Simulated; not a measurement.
## Computed properties of Mo3Os

Mo$_{3}$Os:
```yaml
crystal:
  lattice:
    - [3.92004, 0.00000, 0.00000]
    - [0.00000, 3.92004, 0.00000]
    - [0.00000, 0.00000, 3.92004]
  atoms:
    - { symbol: Mo, position: [0.00000, 0.50000, 0.50000] }
    - { symbol: Mo, position: [0.50000, 0.50000, 0.00000] }
    - { symbol: Mo, position: [0.50000, 0.00000, 0.50000] }
    - { symbol: Os, position: [0.00000, 0.00000, 0.00000] }
```

Space group Pm-3m (No. 221), Cu3Au type; conventional cell a = b = c = 3.920 Å, α = β = γ = 90.00°.

Method: DFT-PBEsol with PAW potentials. Structure relaxed to zero pressure with the same functional. Other levels are named where they apply.

**Cell and energy**

```json
{
  "volume_per_atom": "15.06 Å³",
  "density": "13.18 g/cm³",
  "Formation energy from the elements (no fitted shifts)": "0.21 eV/atom"
}
```

**Electronic structure**

```json
{
 "electronic_character": "metallic (no gap)",
 "Density of states at the Fermi level": "0.98 states/eV per atom (mean over ±0.08 eV)",
 "Gap with spin–orbit coupling": "none (metallic)"
}
```

**Mechanics**

```json
{
 "Bulk modulus (Birch–Murnaghan fit)": "299 GPa",
 "Pressure derivative B′": "4.2",
 "Elastic constants (relaxed ions, GPa)": "C11 = 357, C12 = 270, C44 = 132",
 "mechanical_stability": "stable (all eigenvalues of C positive)",
 "hill_bulk_and_shear_moduli": "299 and 84.3 GPa",
 "Young's modulus": "231 GPa",
 "Poisson's ratio": "0.37",
 "debye_temperature_from_the_elastic_constants": "344 K"
}
```

**Phonons**

```json
{
  "highest_zone_centre_frequency": "274 cm⁻¹",
  "zone_centre_stability": "no imaginary mode at Γ"
}
```

The cell is a constructed one: a structure type filled with these elements; neither database checked (COD, Materials Project) lists it. COD files the formula under space group No. 223. Whether it is the stable phase at ambient conditions was not checked. The PBEsol relaxation kept the symmetry of its start. No spin polarisation was allowed. As this level gives no gap, shear constants depend on the k-mesh and smearing (Fermi–Dirac, 0.1 eV here). As this level gives no gap, phonon frequencies hold no LO–TO term and depend on the k-mesh and smearing (Fermi–Dirac, 0.1 eV here). The references are the lowest solids computed at this level, not always the standard phases. Spin–orbit coupling is left out wherever it is not named.

Potentials: the earlier of the program's two PAW sets. The files were generated under PBE; for other functionals the program regenerates the frozen cores, and for LDA and PBEsol the local potential too.
